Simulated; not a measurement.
**Calculated with an electronic-structure code: Ca2CuRh2O2, settings compared**

Launch command:

```bash
dft run input.yaml --threads 1 --pin off --max-ram 2560MiB --backend cpu --events-out ev --progress --plain --runs-dir out
```

The input file (plane waves):

```yaml
crystal:
  lattice:
    - [0.074534, 3.522404, 0.070318]
    - [3.730867, 0.074534, 0.003746]
    - [1.894355, 1.641828, -7.835757]
  atoms:
    - { symbol: Cu, position: [0.020181, 0.994338, 0.983093] }
    - { symbol: O, position: [0.495433, 0.024701, 0.009817] }
    - { symbol: O, position: [0.009051, 0.555128, 0.984196] }
    - { symbol: Ca, position: [0.396648, 0.425946, 0.181638] }
    - { symbol: Ca, position: [0.560957, 0.579161, 0.823027] }
    - { symbol: Rh, position: [0.161252, 0.19894, 0.651139], spin: -0.7 }
    - { symbol: Rh, position: [0.816153, 0.822879, 0.320933], spin: -0.6 }
kpoints:
  mp_grid: { grid: [5, 5, 3], shift: [0.5, 0.0, 0.0] }
magnetization:
  spin_polarized: true
scf:
  occupations: { method: gaussian, width: 0.0153 }
hamiltonian:
  pseudopotentials: { kind: paw }
  xc: r2scan
basis:
  ecutwfc: 500
output:
  forces: true
  stress: true
  eigenvalues: true
```

Origin of the cell: a cell with some sites substituted, so it need not be a known compound.

Output of this run (shortened):

```
SCF iter   1: F=—  HF=-24266.281654 eV  Δρ=3.83e-1  dr2=7.09e2  dr2_τ=7.87e-1  dr2_m=1.16e-1  M=-0.592 μB ∫|m|=0.699 μB
SCF iter   2: F=—  HF=-24270.636715 eV  Δρ=1.82e-1  dr2=6.64e1  dr2_τ=2.02e0  dr2_m=7.04e-2  M=-1.264 μB ∫|m|=1.303 μB  defer=328  κ⁻¹=1.0e0(r=1)
SCF iter   3: F=—  HF=-24241.800636 eV  Δρ=8.79e-2  dr2=1.66e1  dr2_τ=4.48e-2  dr2_m=1.79e-2  M=-1.211 μB ∫|m|=1.338 μB  defer=288  κ⁻¹=3.3e-3(r=2)
SCF iter   4: F=—  HF=-24241.861376 eV  Δρ=8.79e-2  dr2=3.86e1  dr2_τ=4.87e-2  dr2_m=6.55e-2  M=-0.578 μB ∫|m|=1.038 μB  defer=278  κ⁻¹=1.7e-3(r=3)
SCF iter   5: F=—  HF=-24239.543382 eV  Δρ=1.43e-2  dr2=2.32e0  dr2_τ=8.81e-3  dr2_m=1.04e-2  M=-1.000 μB ∫|m|=1.285 μB  defer=301  κ⁻¹=2.5e-4(r=4)
[… 17 lines left out …]
SCF iter  23: F=—  HF=-24239.462820 eV  Δρ=1.27e-5  dr2=4.50e-7  dr2_τ=3.73e-9  dr2_m=1.34e-8  M=-1.587 μB ∫|m|=1.950 μB  defer=291  κ⁻¹=1.3e-5(r=8)
SCF iter  24: F=—  HF=-24239.462820 eV  Δρ=7.50e-6  dr2=1.14e-7  dr2_τ=9.56e-10  dr2_m=1.25e-8  M=-1.587 μB ∫|m|=1.950 μB  defer=291  κ⁻¹=1.6e-5(r=8)
SCF iter  25: F=—  HF=-24239.462820 eV  Δρ=7.10e-6  dr2=8.33e-8  dr2_τ=5.93e-10  dr2_m=7.02e-9  M=-1.587 μB ∫|m|=1.950 μB  defer=291  κ⁻¹=7.8e-5(r=8)
SCF iter  26: F=—  HF=-24239.462820 eV  Δρ=3.48e-6  dr2=2.02e-8  dr2_τ=1.91e-10  dr2_m=7.04e-10  M=-1.587 μB ∫|m|=1.950 μB  defer=291  κ⁻¹=5.3e-5(r=8)
SCF iter  27: F=-24239.462820 eV  HF=-24239.462820 eV  Δρ=3.11e-6  dr2=2.52e-8  dr2_τ=2.77e-10  dr2_m=1.35e-9  M=-1.587 μB ∫|m|=1.950 μB
SCF 1 converged in 27 iterations: F = -24239.462820 eV  dr2 = 2.52e-8
this state was not tested for a lower state beside it, because the mixer in use, unlike msr1, does not test its closes by its own steps (another_mixer; see scf.mixing.algorithm and scf.lower_state_search)
SCF converged after 27 iterations
Magnetization: -1.5866 μB (41.7067 up, 43.2933 down)
Absolute magnetization: 1.9503 μB (∫|ρ↑−ρ↓|, with the PAW one-centre terms)
Spin contamination: 0.0791 ħ² per cell (⟨S²⟩ above its minimum at these occupations)
Per-site moments (μB) at R_I (Å): [(-0.163287, 0.676052), (-0.048159, 0.717992), (-0.048376, 0.676052), (0.014096, 0.933681), (0.016023, 0.880044), (-0.745266, 1.079111), (-0.628556, 1.100602)]
Free energy (F): -24239.462820 eV
Harris-Foulkes:  -24239.462820 eV  (|F-HF|=7.06e-9)
Internal energy: -24239.462709 eV  (E = F + TS)
E sigma→0 (E₀):  -24239.462765 eV
Entropy (-TS):   -0.000111 eV (-0.016 meV/atom)
Fermi energy:    12.408763 eV
--- Per-component energies (eV) ---
  E_band       = -1120.773384
  E_kinetic    = 2382.407915
  E_local      = -13377.874511  (includes V_loc(G=0)·N_el)
  E_nonlocal   = 1340.273246
  E_hartree    = 5519.013290
  E_xc         = -941.145892
  E_vxc        = -1356.297411  (∫ρ·V_xc dr)
  E_paw        = -10935.664735  (= ΣΔE_a)
  E_vpaw       = -1235.460432  (= ΣTr[D̂ρ^β])
  E_aug_tail   = 0.003411  (compensation charges beyond the density's cutoff)
  E_vtau       = 88.148753  (kinetic-family band-sum trace: ∫τ·v_τ [+ j·A + Jᵃ·Aᵃ] dr)
  E_ewald      = -8224.929194
  E_core_change = -1.546239  (= ΣΔE_core)
[… 6 lines left out …]
  atom   3  O     -6.400978    -0.908628    -0.729160
  atom   4  Ca    -0.293389     0.309564    -1.525632
  atom   5  Ca     0.399622     0.846555     2.711667
  atom   6  Rh    -0.230641    -0.263961     2.085785
  atom   7  Rh     0.344558     0.219967    -2.262937
  max |Σ_I F_I| component: 2.92e-5 eV/Å
--- Stress (GPa, compression-positive) ---
       25.018395      -2.423884      -1.613182
       -2.423897      23.231704      -0.368658
       -1.613145      -0.368661       9.138307
  P = ⅓ Tr σ = 19.1295 GPa (191.295 kbar)
```

The same input was run again with these changes:

1. `scf.algorithm` default → direct_min; `scf.lower_state_search` default → light; `kpoints.mp_grid.grid` [5, 5, 3] → [2, 2, 1]
2. `basis.ecutrho_ratio` default → 4
3. `crystal.symmetry` default → { detect: false }; `scf.mixing.preconditioner` default → resta

```tsv
run	end	SCF iterations	P (GPa)	max force component (eV/Å)	gap on mesh (eV)	moment (μB)	ΔE(σ→0) (meV/atom)
base	converged	27	19.13	6.639	none	1.59	0
1	converged	16	17.19	6.570	–	1.00	-54.68
2	converged	27	19.13	6.639	none	1.59	0.00
3	cut by time	26	–	–	–	–	–
```

Energies are compared only where functional, datasets, charge and starting cell are the same.

Not properties of the system: run 1 (too coarse or loose: `kpoints.mp_grid.grid` = [2, 2, 1]).

Caveats of the base run: one start, so the magnetic state may not be the lowest; the given cell is far from equilibrium, with atoms too close or a volume far off; the k mesh is coarse if the cell is a metal.

The base run took 4.1 min on 1 thread of Arm Neoverse V2 (shared host), peak memory 0.78 GiB, from the program's own first density.
